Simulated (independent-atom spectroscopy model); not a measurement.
## Microprobe k-ratios of GaP

Material: GaP, density 4.14 g/cm³ (nominal value). Simulated microprobe data: single-scattering Monte Carlo (8000 tracks, Dirac elastic cross sections, Joy-Luo stopping), k-ratios against notional pure-element standards, absorption on the way out, no fluorescence or Coster-Kronig feeding. H to Be give no line.

Beam 20 keV at normal incidence, take-off angle 40°.

```
 line  mass share (%)  k-ratio  k / mass fraction  escaping fraction  mean depth (nm)
Ga Kα            69.2    0.657               0.95               0.99              490
 P Kα            30.8    0.191               0.62               0.50              700
```

Run: 0.90 s of CPU time on 1 thread of Intel(R) Xeon(R) Processor @ 2.60GHz (shared host), peak memory 0.87 GiB. The time includes the standards where they had not yet been cached.
